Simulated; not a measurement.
Given:

SiO₂:
```yaml
crystal:
  lattice:
    - [4.98173, 0.00000, 0.00000]
    - [0.00000, 4.98173, 0.00000]
    - [0.00000, 0.00000, 6.91953]
  atoms:
    - { symbol: Si, position: [0.19778, 0.19778, 0.00000] }
    - { symbol: Si, position: [0.30222, 0.69778, 0.75000] }
    - { symbol: Si, position: [0.80222, 0.80222, 0.50000] }
    - { symbol: Si, position: [0.69778, 0.30222, 0.25000] }
    - { symbol: O, position: [0.60882, 0.73825, 0.68123] }
    - { symbol: O, position: [0.76175, 0.10882, 0.43123] }
    - { symbol: O, position: [0.39118, 0.26175, 0.18123] }
    - { symbol: O, position: [0.23825, 0.89118, 0.93123] }
    - { symbol: O, position: [0.10882, 0.76175, 0.56877] }
    - { symbol: O, position: [0.26175, 0.39118, 0.81877] }
    - { symbol: O, position: [0.89118, 0.23825, 0.06877] }
    - { symbol: O, position: [0.73825, 0.60882, 0.31877] }
```

This is the r²SCAN-relaxed structure.

### Question
All from the unnamed program at the r²SCAN level (PAW), unless another level is named. Predict the Born charges (a third of the trace).

### Answer
Si +3.34, O -1.67 e.

### Question
Predict the static dielectric constant ε0 (ions relaxed, cell fixed).

### Answer
4.00 (xx = yy), 3.79 (zz).

Space group P4_32_12. The workflow started from a Materials Project entry (that database holds measured and hypothetical structures alike); the Crystallography Open Database files this formula in space group No. 96, but the cells were not matched. It is α-cristobalite (the mirror image of the form in space group No. 92), not quartz, the phase usual at ambient conditions (No. 152, 154). The cell was relaxed with r²SCAN under the symmetry of its start; of distortions, only those at the zone centre were tested.

Potentials: the earlier of the program's two PAW sets. The files were generated under PBE; for other functionals the program regenerates the frozen cores, and for LDA and PBEsol the local potential too.
